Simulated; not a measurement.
The relaxed structure here is a generated cell of TiB2: the first start was made by placing the elements on the sites of a structure type, and the end was not matched to a known phase here, so it may be hypothetical. Known forms of TiB2 include space group No. 191.

A relaxed structure of TiB2. Calculation: r2SCAN (plane waves to 500 eV, PAW, scalar-relativistic).

```xyz
9
Lattice="6.2020 0.0000 0.0000 -3.1010 5.3711 0.0000 0.0000 0.0000 3.0002" Properties=species:S:1:pos:R:3 pbc="T T T"
B      1.6896     0.0000     0.0000
B     -0.8448     1.4632     0.0000
B      2.2562     3.9079     0.0000
B      2.2958     0.0000     1.5001
B     -1.1479     1.9882     1.5001
B      1.9531     3.3829     1.5001
Ti     0.0000     0.0000     1.5001
Ti     0.0000     3.5807     0.0000
Ti     3.1010     1.7904     0.0000
```

Q: Determine the symmetry and give the standard cell with its independent sites.

A: Space group P-62m (No. 189); a = 6.2020 Å, b = 6.2020 Å, c = 3.0002 Å, α = 90.00°, β = 90.00°, γ = 120.00°

```
atom  site  symmetry       x       y       z
----  ----  --------  ------  ------  ------
B       3f       m2m  0.0000  0.2724  0.0000
B       3g       m2m  0.6298  0.6298  0.5000
Ti      1b      -62m  0.0000  0.0000  0.5000
Ti      2c      -6..  0.3333  0.6667  0.0000
```

Q: Give the shortest distances between elements (the closest pairs, up to four, under 3.6 Å).

A: B–B 1.62 Å; B–Ti 2.26 Å; Ti–Ti 3.00 Å.

```json
{
 "volume_per_atom": "11.10 Å³",
 "band_gap": "zero (metallic)",
 "Density of states at the Fermi level": "about 0.39 states/eV/atom (0.05 eV Fermi–Dirac broadening, 9×9×15 k-mesh)"
}
```

No spin polarisation in the result.

The run could not lose the symmetry of its start, so the end can be a saddle point.
